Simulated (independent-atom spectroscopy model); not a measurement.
# X-ray reflectivity of Pt / Be / CdTe / InP

Simulated: specular X-ray reflectivity by Parratt recursion with Névot-Croce roughness and Henke factors; no beam divergence or background; θ is the grazing angle of incidence, not 2θ. Photon energy 8047.8 eV; layers from the top.

| layer | density (g/cm³) | thickness (nm) | roughness of its top (nm) |
| --- | --- | --- | --- |
| Pt | 18.35 | 1.88 | 0.33 |
| Be | 1.74 | 6.92 | 0.24 |
| CdTe | 5.35 | 4.46 | 0.53 |
| InP | 4.81 | substrate | 0.32 |

(θ (°), log₁₀ R): (0.100, -0.02), (0.150, -0.04), (0.200, -0.07), (0.250, -0.13), (0.300, -1.45), (0.350, -0.77), (0.400, -0.68), (0.450, -0.70), (0.500, -0.78), (0.550, -0.90), (0.600, -1.05), (0.650, -1.22), (0.700, -1.37), (0.750, -1.47), (0.800, -1.51), (0.850, -1.53), (0.900, -1.56), (0.950, -1.61), (1.000, -1.67), (1.050, -1.76), (1.100, -1.85), (1.150, -1.96), (1.200, -2.08), (1.250, -2.18), (1.300, -2.28), (1.350, -2.36), (1.400, -2.41), (1.450, -2.46), (1.500, -2.52), (1.550, -2.59), (1.600, -2.69), (1.650, -2.81), (1.700, -2.95), (1.750, -3.10), (1.800, -3.24), (1.850, -3.37), (1.900, -3.48), (1.950, -3.58), (2.000, -3.70), (2.050, -3.83)

The reflectivity stays below one half from 0.3° on. Away from its ends the grid shows 1 minimum deeper than 0.02 in log₁₀ R, and log₁₀ R is -3.8 at 2.05°.
